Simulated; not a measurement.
RbCl:
```xyz
2
Lattice="3.9326 0.0000 0.0000 0.0000 3.9326 0.0000 0.0000 0.0000 3.9326" Properties=species:S:1:pos:R:3 pbc="T T T"
Rb     0.0000     0.0000     0.0000
Cl     1.9663     1.9663     1.9663
```

Relaxed with r²SCAN.

Problem. Which orbitals make up the states near the band edges at the r²SCAN level (PAW)?

Solution. Top 1 eV of the valence band: Cl 3p 97 %. Bottom 1 eV of the conduction band: Rb 5s 74 %, Cl 3s 16 %. Projections are on Löwdin-orthogonalised atomic valence shells; empty p or d shells of many metals are not among them.

Problem. Tabulate the density of states.

Solution. States/eV per cell of 2 atoms, in 0.25 eV bins, energy from the valence-band maximum.

| E (eV) | total | Cl 3p | Rb 5s | Cl 3s |
|---|---|---|---|---|
| -7.86 | 0.00 | 0.00 | 0.00 | 0.00 |
| -7.61 | 0.00 | 0.00 | 0.00 | 0.00 |
| -7.36 | 0.00 | 0.00 | 0.00 | 0.00 |
| -7.11 | 0.00 | 0.00 | 0.00 | 0.00 |
| -6.86 | 0.00 | 0.00 | 0.00 | 0.00 |
| -6.61 | 0.00 | 0.00 | 0.00 | 0.00 |
| -6.36 | 0.00 | 0.00 | 0.00 | 0.00 |
| -6.11 | 0.00 | 0.00 | 0.00 | 0.00 |
| -5.86 | 0.00 | 0.00 | 0.00 | 0.00 |
| -5.61 | 0.00 | 0.00 | 0.00 | 0.00 |
| -5.36 | 0.00 | 0.00 | 0.00 | 0.00 |
| -5.11 | 0.00 | 0.00 | 0.00 | 0.00 |
| -4.86 | 0.00 | 0.00 | 0.00 | 0.00 |
| -4.61 | 0.00 | 0.00 | 0.00 | 0.00 |
| -4.36 | 0.00 | 0.00 | 0.00 | 0.00 |
| -4.11 | 0.00 | 0.00 | 0.00 | 0.00 |
| -3.86 | 0.00 | 0.00 | 0.00 | 0.00 |
| -3.61 | 0.00 | 0.00 | 0.00 | 0.00 |
| -3.36 | 0.00 | 0.00 | 0.00 | 0.00 |
| -3.11 | 0.00 | 0.00 | 0.00 | 0.00 |
| -2.86 | 0.00 | 0.00 | 0.00 | 0.00 |
| -2.61 | 0.00 | 0.00 | 0.00 | 0.00 |
| -2.36 | 0.00 | 0.00 | 0.00 | 0.00 |
| -2.11 | 0.00 | 0.00 | 0.00 | 0.00 |
| -1.86 | 0.00 | 0.00 | 0.00 | 0.00 |
| -1.61 | 0.00 | 0.00 | 0.00 | 0.00 |
| -1.36 | 0.76 | 0.66 | 0.09 | 0.00 |
| -1.11 | 4.64 | 4.32 | 0.21 | 0.01 |
| -0.86 | 5.14 | 4.88 | 0.12 | 0.01 |
| -0.61 | 3.82 | 3.70 | 0.03 | 0.01 |
| -0.36 | 4.67 | 4.57 | 0.02 | 0.00 |
| -0.11 | 4.97 | 4.90 | 0.00 | 0.00 |
| 0.14 | 0.00 | 0.00 | 0.00 | 0.00 |
| 0.39 | 0.00 | 0.00 | 0.00 | 0.00 |
| 0.64 | 0.00 | 0.00 | 0.00 | 0.00 |
| 0.89 | 0.00 | 0.00 | 0.00 | 0.00 |
| 1.14 | 0.00 | 0.00 | 0.00 | 0.00 |
| 1.39 | 0.00 | 0.00 | 0.00 | 0.00 |
| 1.64 | 0.00 | 0.00 | 0.00 | 0.00 |
| 1.89 | 0.00 | 0.00 | 0.00 | 0.00 |
| 2.14 | 0.00 | 0.00 | 0.00 | 0.00 |
| 2.39 | 0.00 | 0.00 | 0.00 | 0.00 |
| 2.64 | 0.00 | 0.00 | 0.00 | 0.00 |
| 2.89 | 0.00 | 0.00 | 0.00 | 0.00 |
| 3.14 | 0.00 | 0.00 | 0.00 | 0.00 |
| 3.39 | 0.00 | 0.00 | 0.00 | 0.00 |
| 3.64 | 0.00 | 0.00 | 0.00 | 0.00 |
| 3.89 | 0.00 | 0.00 | 0.00 | 0.00 |
| 4.14 | 0.00 | 0.00 | 0.00 | 0.00 |
| 4.39 | 0.00 | 0.00 | 0.00 | 0.00 |
| 4.64 | 0.00 | 0.00 | 0.00 | 0.00 |
| 4.89 | 0.00 | 0.00 | 0.00 | 0.00 |
| 5.14 | 0.00 | 0.00 | 0.00 | 0.00 |
| 5.39 | 0.00 | 0.00 | 0.00 | 0.00 |
| 5.64 | 0.00 | 0.00 | 0.00 | 0.00 |
| 5.89 | 0.02 | 0.00 | 0.01 | 0.00 |
| 6.14 | 0.06 | 0.00 | 0.05 | 0.01 |
| 6.39 | 0.10 | 0.00 | 0.07 | 0.02 |
| 6.64 | 0.14 | 0.01 | 0.10 | 0.02 |
| 6.89 | 0.31 | 0.01 | 0.15 | 0.02 |
| 7.14 | 0.84 | 0.02 | 0.30 | 0.03 |
| 7.39 | 1.34 | 0.04 | 0.45 | 0.04 |
| 7.64 | 2.05 | 0.06 | 0.68 | 0.05 |
| 7.89 | 2.47 | 0.06 | 0.61 | 0.04 |
| 8.14 | 3.09 | 0.06 | 0.71 | 0.04 |
| 8.39 | 2.47 | 0.05 | 0.54 | 0.02 |
| 8.64 | 2.44 | 0.05 | 0.47 | 0.01 |
| 8.89 | 1.50 | 0.01 | 0.13 | 0.00 |
| 9.14 | 2.19 | 0.03 | 0.17 | 0.00 |
| 9.39 | 1.57 | 0.01 | 0.10 | 0.00 |
| 9.64 | 2.79 | 0.01 | 0.08 | 0.00 |
| 9.89 | 2.24 | 0.02 | 0.08 | 0.00 |
| 10.14 | 2.73 | 0.03 | 0.10 | 0.00 |
| 10.39 | 2.47 | 0.02 | 0.05 | 0.00 |
| 10.64 | 3.43 | 0.04 | 0.21 | 0.01 |

Space group Pm-3m (CsCl type). The first step of the workflow began from a Materials Project structure, measured or hypothetical; the Crystallography Open Database files this formula in space group No. 221, but the cells were not matched. It is not the phase usual at ambient conditions (space group No. 225). Symmetry was held in the r²SCAN relaxation; phonons on a q-mesh show no instability. Scalar-relativistic: spin–orbit coupling is off unless named, which matters more the heavier the elements.

Potentials: the later of the program's two PAW sets.
